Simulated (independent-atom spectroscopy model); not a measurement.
X-ray reflectivity of La / BaTiO₃ / MgO / GaAs

Model calculation of the specular X-ray reflectivity by Parratt recursion with Névot-Croce roughness and Henke factors; no beam divergence or background; θ is the grazing angle of incidence, not 2θ. Photon energy 8047.8 eV; layers from the top.

```
 layer  density (g/cm³)  thickness (nm)  roughness of its top (nm)
    La             5.71            2.67                       0.71
BaTiO₃             5.93            2.35                       0.48
   MgO             3.51            5.75                       0.78
  GaAs             5.32       substrate                       0.59
```

| θ (°) | log₁₀ R |
| --- | --- |
| 0.1 | -0.04 |
| 0.15 | -0.07 |
| 0.2 | -0.10 |
| 0.25 | -0.15 |
| 0.3 | -0.34 |
| 0.35 | -1.34 |
| 0.4 | -1.26 |
| 0.45 | -1.36 |
| 0.5 | -1.55 |
| 0.55 | -1.82 |
| 0.6 | -2.15 |
| 0.65 | -2.53 |
| 0.7 | -2.89 |
| 0.75 | -3.11 |
| 0.8 | -3.21 |
| 0.85 | -3.33 |
| 0.9 | -3.55 |
| 0.95 | -3.91 |
| 1 | -4.30 |
| 1.05 | -4.24 |
| 1.1 | -3.97 |
| 1.15 | -3.82 |
| 1.2 | -3.78 |
| 1.25 | -3.83 |
| 1.3 | -3.95 |
| 1.35 | -4.15 |
| 1.4 | -4.38 |
| 1.45 | -4.61 |
| 1.5 | -4.74 |
| 1.55 | -4.78 |
| 1.6 | -4.82 |
| 1.65 | -4.91 |
| 1.7 | -5.07 |
| 1.75 | -5.34 |
| 1.8 | -5.72 |
| 1.85 | -6.22 |
| 1.9 | -6.45 |
| 1.95 | -6.22 |
| 2 | -6.08 |
| 2.05 | -6.09 |

The reflectivity stays below one half from 0.3° on. Away from its ends the grid shows 3 minima deeper than 0.02 in log₁₀ R, and log₁₀ R is -6.1 at 2.05°.
